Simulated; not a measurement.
Stress against strain in ScIn3

```
CELL_PARAMETERS angstrom
4.46000 0.00000 0.00000
0.00000 4.46000 0.00000
0.00000 0.00000 4.46000
ATOMIC_POSITIONS crystal
Sc 0.00000 0.00000 0.00000
In 0.00000 0.50000 0.50000
In 0.50000 0.00000 0.50000
In 0.50000 0.50000 0.00000
```

Atoms are numbered in the order listed.

The cell is COD entry 1539387, as deposited and not checked against the literature; nothing was relaxed.

Spin–orbit coupling is left out, though it moves levels of the heavy atoms by tenths of an eV or more.

These are results of DFT, PBEsol, all-electron LAPW, scalar-relativistic, not measurements.

Numerical set-up: a Γ-centred 8×8×8 k mesh, Fermi–Dirac smearing of 0.08 eV, basis error target 1 meV/atom, no spin polarisation.

The strain is applied along the Cartesian axes of the cell as listed (the other components stay zero). Fractional coordinates are held (clamped ions).

σ is the change of stress from the unstrained cell, whose pressure is -0.29 GPa (positive in compression); in σ tension is positive, so slopes are stress–strain coefficients at that pressure. In a metal the k mesh adds noise.

Only quantities that a quadratic follows smoothly over the whole series are listed; rougher ones are left out.

```csv
εzz,σzz (GPa),σxx (GPa)
-0.0200,-2.22,-0.95
-0.0100,-1.06,-0.46
0.0000,0.00,0.00
0.0200,1.88,0.85
```

Fit the series and read off the stiffness at zero strain.

Least-squares fits y = p0 + p1 x + p2 x² to the rows give σzz (GPa): p1 = 102, p2 = -430; σxx (GPa): p1 = 45, p2 = -130. So C11 = 102 GPa and C12 = 45 GPa, which gives B = (C11 + 2 C12)/3 = 64 GPa.

One run, at εzz = 0.0100, is withheld. Predict its row.

The fits give 0.98, 0.44; the run gave 0.97, 0.44.

Time and hardware: 5 timed runs behind this (inputs of 4 atoms) took 49 to 72 s of wall time each (median 56 s), on one thread of Arm Neoverse V1 or Intel Xeon Platinum 8488C (Sapphire Rapids). Launch command: `dft run input.yaml --threads 1 --pin off --max-ram 4096MiB --backend cpu --events-out ev --progress --plain --runs-dir out`. The hosts were shared, and the program was a development build.
